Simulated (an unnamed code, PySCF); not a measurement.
Question: A design asks for orbital gap 8.2 to 11 eV (CAM-B3LYP/def2-TZVP, PySCF); atomisation energy 510 to 720 kcal/mol (CCSD(T)/CBS(cc-pV(T+d)Z,cc-pV(Q+d)Z) + [CCSDT(Q) - CCSD(T)]/cc-pV(D+d)Z + core + X2C, the unnamed code). Which of the computed substances qualify?

Answer: Several could match; the one computed here: 

| substance | orbital gap | atomisation energy | conditions |
|---|---|---|---|
| H4F2Si2 (SMILES F[SiH2][SiH2]F) | 9.85 eV | 646.8 kcal/mol | gas phase, geometry r2SCAN-D4/def2-SVP; electronic, to ground-state atoms. No spin-orbit coupling |

Stability and synthesis are not judged here.
